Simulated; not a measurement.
ZnO:
```yaml
crystal:
  lattice:
    - [0.00000, 2.13395, 2.13395]
    - [2.13395, 0.00000, 2.13395]
    - [2.13395, 2.13395, 0.00000]
  atoms:
    - { symbol: Zn, position: [0.50000, 0.50000, 0.50000] }
    - { symbol: O, position: [0.00000, 0.00000, 0.00000] }
```

Relaxed with r²SCAN.

Task: Map the electron localisation function on the plane through (0.500, 0.500, 0.500) spanned by u = [1, 0, 0] and v = [0, 1, -1] in lattice vectors, from DFT-r²SCAN with PAW potentials.

Result: x is the fraction of u, y of v (the angle between them is 90°; rows are the nearest grid lines); atoms in the plane: Zn at (0.00, 0.00), O at (0.50, 0.50).
```
|    ..     ..    |
|    .........    |
|   ....:-:....   |
|  ....=*#*=....  |
|....:+%@@@%+:....|
|....+%@@@@@%+....|
| ..=%@@@%@@@%=.. |
| .:*@@@*+*@@@*:. |
| .-#@@%+-+%@@#-. |
| .:*@@@*+*@@@*:. |
| ..=%@@@%@@@%=.. |
|....+%@@@@@%+....|
|....:+%@@@%+:....|
|  ....=*#*=....  |
|   ....:-:....   |
|    .........    |
|    ..     ..    |
```
Scale: ten equal steps from 0.000 (start of ' ') to 0.814 (end of '@'), in the order ' .:-=+*#%@'; x runs from 0.000 to 1.00, y from 0.000 (bottom) to 1.00 (top).

The density is the valence pseudo-density with augmentation charge, so density and ELF within about 1 Å of a nucleus are not all-electron values.

Space group Fm-3m (rock salt). This is a known high-pressure phase of the composition, computed here at zero pressure and temperature. The r²SCAN relaxation kept the symmetry of its start; whether a distortion lowers the energy is not shown.

Potentials: the earlier of the program's two PAW sets.
